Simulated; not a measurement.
## MoS2: field gradients at two levels of theory

Cell: a computed structure from the Materials Project (it need not be an observed phase), its atoms then relaxed with PBE in this cell.

Space group P6_3/mmc (No. 194); a = 3.1854, c = 13.1784 Å, γ = 120.00°.

| site | Wyckoff | site symmetry | x | y | z |
| --- | --- | --- | --- | --- | --- |
| Mo | 2b | -6m2 | 0.0000 | 0.0000 | 0.2500 |
| S | 4f | 3m. | 0.3333 | 0.6667 | 0.3684 |

One atom of each set is listed.

First run. The numbers come from a DFT calculation (PBE, plane waves and PAW, scalar-relativistic, collinear spin, 420 eV cutoff, Γ-centred 11×11×3 k-points, Fermi–Dirac smearing 0.02 eV). Start moments as typed (μB): 2 on each Mo, none on the rest.

| site | V_zz (10²¹ V/m²) | η |
| --- | --- | --- |
| Mo | -7.65 | 0.00 |
| S | -5.59 | 0.00 |

Second run. The same atoms and settings, except that the functional is LDA.

(1) What does the second run give?

## Answers

(1) 

```json
{"site": "Mo", "V_zz": "-7.75", "η": "0.00", "change of V_zz": "-0.10"}
{"site": "S", "V_zz": "-5.62", "η": "0.00", "change of V_zz": "-0.03"}
```

The largest change of V_zz is on Mo, from -7.65 to -7.75. In per cent, |V_zz| changes by +1 on Mo, +1 on S (all sites that start above 0.5).

The start moments die out, and the run ends without spin.
For the first run: Without spin–orbit coupling (the program notes it for Mo) the gradients can shift by some per cent, and by up to a factor of two, as the program warns.
For the second run: At this cell the LDA pressure is -6 GPa, so with LDA the cell would shrink if it were relaxed. The largest force is 0.5 eV/Å, so the atoms aren't at the calculated equilibrium and relaxing them would move these values. Without spin–orbit coupling (the program notes it for Mo) the gradients can shift by some per cent, and by up to a factor of two, as the program warns.

Run times: of two timed runs behind this (inputs of 6 atoms), the shorter needed 3.7 s of wall time and the longer 8.4 s, on 4 threads of Intel Xeon 6975P-C (Granite Rapids). Launch command: `dft run input.yaml --threads 4 --pin off --max-ram 8192MiB --backend cpu --events-out ev --progress --plain --runs-dir out`. The hosts were shared with other jobs. The program was a development build.
